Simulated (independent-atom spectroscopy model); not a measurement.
Simulated characterisation of CsAu

Density 7.101 g/cm³ (from a cell in the Crystallography Open Database); formula mass 330 g/mol; mass fractions Cs 40.3 %, Au 59.7 %.

**Photoelectron survey.** Simulated without chemical shifts from Dirac-Slater cross sections, dipole angular factors and TPP-2M paths; analyser transmission is flat. The TPP-2M gap parameter is set to 0, which shortens the paths if the solid is an insulator. At this photon energy non-dipole terms are ignored and TPP-2M is extrapolated. Listed are full shells bound by more than 14 eV, with kinetic energy above 150 eV and area above 1 % of the strongest (a doublet is listed only if both partners pass the cuts on binding and kinetic energy, and then whole if its stronger partner passes 1 %); Auger lines and the 2s levels of N, O and F are left out, and shallow levels are bands in real solids.

Conditions: photon energy 9251.7 eV, 60° between source and analyser.

Peaks as binding energy (eV) (assignment, relative intensity): 57.2 (Au 5p3/2, 4.5), 74.2 (Au 5p1/2, 2.8), 77.5 (Cs 4d5/2, 1.5), 79.8 (Cs 4d3/2, 1.1), 83.9 (Au 4f7/2, 1.5), 87.6 (Au 4f5/2, 1.3), 107.2 (Au 5s, 2.9), 161.3 (Cs 4p3/2, 6.0), 172.4 (Cs 4p1/2, 3.5), 232.3 (Cs 4s, 5.0), 335.1 (Au 4d5/2, 16.0), 353.2 (Au 4d3/2, 12.4), 546.3 (Au 4p3/2, 25.8), 642.7 (Au 4p1/2, 15.1), 726.6 (Cs 3d5/2, 7.9), 740.5 (Cs 3d3/2, 5.8), 762.1 (Au 4s, 13.3), 1003.0 (Cs 3p3/2, 27.6), 1071.0 (Cs 3p1/2, 16.0), 1211.0 (Cs 3s, 19.9), 2206.0 (Au 3d5/2, 65.1), 2291.0 (Au 3d3/2, 49.6), 2743.0 (Au 3p3/2, 87.1), 3148.0 (Au 3p1/2, 47.0), 3425.0 (Au 3s, 35.5), 5012.0 (Cs 2p3/2, 100.0), 5359.0 (Cs 2p1/2, 55.0), 5714.0 (Cs 2s, 46.8).

**Photon attenuation.** Mixture-rule values, computed from tabulated elemental coefficients (Elam et al. 2002): photoabsorption, coherent and incoherent scattering.

```tsv
hν (keV)	μ/ρ (cm²/g)	half-value layer (mm)	photo (%)	coherent (%)	incoherent (%)
8.048	249.3	0.00392	98.0	2.0	0.0
11.7	94.98	0.0103	96.3	3.7	0.1
17.48	82.56	0.0118	97.2	2.7	0.1
20	58.44	0.0167	96.6	3.2	0.1
59.54	6.150	0.159	91.9	6.4	1.7
80	2.850	0.342	87.8	8.5	3.7
110	3.087	0.316	92.1	4.6	3.3
150	1.416	0.689	87.3	5.8	7.0
495	0.1330	7.34	40.9	6.7	52.4
661.7	0.09467	10.3	29.3	5.4	65.4
```

**Electron mean free paths.** Calculated: TPP-2M for λ, Dirac partial waves of free atoms for elastic scattering, and the effective attenuation length L = λ(1 − 0.738 ω), ω being the single-scattering albedo. The TPP-2M gap parameter is set to 0, which shortens the paths if the solid is an insulator. Both formulas are extrapolated above 2 keV.

TPP-2M valence count per formula unit: 12; free-electron plasmon energy 14.6 eV.

| energy (eV) | inelastic λ (nm) | elastic (nm) | transport (nm) | albedo | attenuation length (nm) |
| --- | --- | --- | --- | --- | --- |
| 200 | 0.768 | 0.563 | 2.61 | 0.227 | 0.639 |
| 1000 | 2.27 | 1.28 | 5.88 | 0.279 | 1.81 |
| 1200 | 2.61 | 1.40 | 7.07 | 0.270 | 2.09 |
| 1390 | 2.93 | 1.50 | 8.19 | 0.263 | 2.36 |
| 1400 | 2.94 | 1.51 | 8.25 | 0.263 | 2.37 |
| 1650 | 3.35 | 1.63 | 9.85 | 0.254 | 2.72 |
| 3000 | 5.40 | 2.22 | 20.1 | 0.212 | 4.55 |
| 10000 | 14.7 | 4.39 | 105 | 0.123 | 13.3 |
